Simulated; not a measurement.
ZnIn2O4 in space group I-4 (No. 82; In on 2b, In on 2d, Zn on 2a, O on 8g) under volume change, the unnamed program at the PBEsol level (PAW), shape and atoms relaxed at each volume.

```json
[
 {"V (Å³/atom)": "14.375", "E − E(relaxed) (meV/atom)": "27.5", "P (GPa)": "6.43", "gap on the k-mesh (eV)": "0.76"},
 {"V (Å³/atom)": "14.849", "E − E(relaxed) (meV/atom)": "12.0", "P (GPa)": "4.14", "gap on the k-mesh (eV)": "0.80"},
 {"V (Å³/atom)": "15.323", "E − E(relaxed) (meV/atom)": "2.9", "P (GPa)": "2.01", "gap on the k-mesh (eV)": "0.82"},
 {"V (Å³/atom)": "15.797", "E − E(relaxed) (meV/atom)": "0.0", "P (GPa)": "0.00", "gap on the k-mesh (eV)": "0.83"},
 {"V (Å³/atom)": "16.271", "E − E(relaxed) (meV/atom)": "2.9", "P (GPa)": "-1.92", "gap on the k-mesh (eV)": "0.81"},
 {"V (Å³/atom)": "16.745", "E − E(relaxed) (meV/atom)": "11.2", "P (GPa)": "-3.72", "gap on the k-mesh (eV)": "0.79"},
 {"V (Å³/atom)": "17.219", "E − E(relaxed) (meV/atom)": "24.7", "P (GPa)": "-5.41", "gap on the k-mesh (eV)": "0.75"}
]
```

Q: What does a third-order Birch–Murnaghan fit give for V₀, B₀ and B′?

A: V₀ = 15.79 Å³/atom, B₀ = 65.9 GPa, B′ = 1.0.

The cell is a constructed one: a structure type filled with these elements; neither database checked (COD, Materials Project) lists it. Whether it is the stable phase at ambient conditions was not checked. The cell was relaxed with PBEsol under the symmetry of its start; its stability against distortions is not shown here. Spin–orbit coupling is left out wherever it is not named.

Potentials: the earlier of the program's two PAW sets. The files were generated under PBE; for other functionals the program regenerates the frozen cores, and for LDA and PBEsol the local potential too.
